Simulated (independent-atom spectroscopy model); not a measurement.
Calculated for a thin film: kinematic factor at the mean atomic weight, Rutherford cross section in the laboratory frame with L'Ecuyer screening, area = atoms × cross section. Energy loss, isotope splitting and nuclear resonances are left out, resolution is ideal, and atoms about as light as the ion give no peak. Conditions: 0.1 MeV ¹H ions, scattering angle 165°.

**Question.** Which composition gives this spectrum?

```csv
energy (keV),relative intensity
88.4,32.0
92.7,8.9
95.8,100.0
```

In this model the signal per atom, relative to the largest, is 0.160 for the peak at 88.4, 0.356 for the peak at 92.7, 1.00 for the peak at 95.8.

A. NbCr₃S₈
B. Nb₄CrS₈
C. NbCrS₅
D. Nb₃CrS₆

**Answer.** B. Assignments: 88.4 S, 92.7 Cr, 95.8 Nb. Intensity over signal per atom gives S 32.0/0.160 ≈ 200, Cr 8.9/0.356 ≈ 25, Nb 100.0/1.00 ≈ 100, in the ratio 8 : 1 : 4.
